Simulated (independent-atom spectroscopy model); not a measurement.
Calculated thin-foil intensities (RBEB ionisation, xraylib yields and rates) for an ideal detector. Only a fixed set of main lines is modelled (Kα, Kβ; from Sc Lℓ, Lη, Lα, Lβ1-4,6,15, Lγ1-3; from Gd Mα and Mβ, which are rough), and Siegbahn partners within 80 eV are merged at their weighted mean. Lines under 0.5 % are left out. Conditions: 300 keV beam, spectrum up to 20 keV.

Task: Which composition gives this spectrum?

```csv
energy (keV),relative intensity
0.348,3.5
0.353,1.7
0.396,3.8
0.400,1.9
0.468,1.0
0.678,6.9
0.693,1.8
0.776,78.8
0.791,22.6
0.866,4.4
1.740,36.1
1.836,1.0
4.089,37.6
4.460,4.8
6.925,100.0
7.649,13.5
```

In this model the signal per atom, relative to the largest, is 1.00 for the peak at 4.089, 0.997 for the peak at 6.925, 0.823 for the peak at 1.740.

A. ScCoSi
B. ScCo₂Si₂
C. Sc₆Co₁₆Si₇
D. Sc₂Co₃Si

Result: C. Assignments: 0.348 Sc Lℓ, 0.353 Sc Lη, 0.396 Sc Lα1,2, 0.400 Sc Lβ1, 0.468 Sc Lβ3,4, 0.678 Co Lℓ, 0.693 Co Lη, 0.776 Co Lα1,2, 0.791 Co Lβ1, 0.866 Co Lβ3,4, 1.740 Si Kα1,2, 1.836 Si Kβ1,3, 4.089 Sc Kα1,2, 4.460 Sc Kβ1,3, 6.925 Co Kα1,2, 7.649 Co Kβ1,3. Intensity over signal per atom gives Sc 37.6/1.00 ≈ 38, Co 100.0/0.997 ≈ 100, Si 36.1/0.823 ≈ 44, in the ratio 6 : 16 : 7.
